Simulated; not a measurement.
CsGeI$_{3}$:
```cif
data_CsGeI3
_chemical_formula_sum 'Cs1 Ge1 I3'
_space_group_name_H-M_alt 'P 1'
_space_group_IT_number 1
_cell_length_a 5.84677
_cell_length_b 5.84677
_cell_length_c 5.84677
_cell_angle_alpha 89.684
_cell_angle_beta 89.684
_cell_angle_gamma 89.684
loop_
_space_group_symop_operation_xyz
  'x, y, z'
loop_
_atom_site_label
_atom_site_type_symbol
_atom_site_fract_x
_atom_site_fract_y
_atom_site_fract_z
_atom_site_occupancy
Cs1 Cs 0.59481 0.59481 0.59481 1
Ge1 Ge 0.11207 0.11207 0.11207 1
I1 I 0.09336 0.09336 0.59440 1
I2 I 0.09336 0.59440 0.09336 1
I3 I 0.59440 0.09336 0.09336 1
```

This is the PBEsol-relaxed structure.

Task: All from plane-wave PAW PBEsol, unless another level is named. Predict the Born charges (a third of the trace).

Result: Cs +1.37, Ge +5.81, I -2.39 e.

Task: Give the electronic dielectric constant ε∞ (DFPT).

Result: 10.4 (xx = yy), 10.5 (zz).

Space group R3m. The first step of the workflow began from a Materials Project structure, measured or hypothetical; the Crystallography Open Database files this formula in space group No. 160, but the cells were not matched. Its standing as an ambient phase is unchecked. The cell was relaxed with PBEsol under the symmetry of its start; its stability against distortions is not shown here. Spin–orbit coupling is left out wherever it is not named.

Potentials: the later of the program's two PAW sets.
